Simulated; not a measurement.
Mg3Pt: rattling a relaxed structure

All numbers below come from DFT PBE, scalar-relativistic, plane waves, PAW. Cutoff 420 eV; k points 8×8×8 on the computed 8-atom cell (Γ-centred); Gaussian smearing, width 0.10 eV; no spin polarisation.

The cell below (8 atoms, Pm-3n (No. 223)) is relaxed within its symmetry. It is a trial structure, and others of Mg3Pt can lie lower.

```xyz
8
Lattice="5.2628 0.0000 0.0000 0.0000 5.2628 0.0000 0.0000 0.0000 5.2628" Properties=species:S:1:pos:R:3 pbc="T T T"
Mg    0.0000    2.6314    1.3157
Mg    0.0000    2.6314    3.9471
Mg    1.3157    0.0000    2.6314
Mg    3.9471    0.0000    2.6314
Mg    2.6314    3.9471    0.0000
Mg    2.6314    1.3157    0.0000
Pt    0.0000    0.0000    0.0000
Pt    2.6314    2.6314    2.6314
```

For the test it was strained at random by about 1.5 %, the atoms were moved at random (σ = 0.10 Å), and all was relaxed without symmetry on a coarse k mesh with 0.1 eV smearing.

The k mesh leaves about 4 meV/atom of noise in metals. Spin–orbit coupling is left out.

(1) Is the structure stable against such a distortion?

Answers

(1) It returns to Pm-3n (No. 223), within 1 meV/atom of the start's energy. No instability shows in this cell, though one random start can't exclude a very soft mode.

Cost: 3 runs of about 3.4 core-minutes in all, on Arm Neoverse V2 (shared hosts).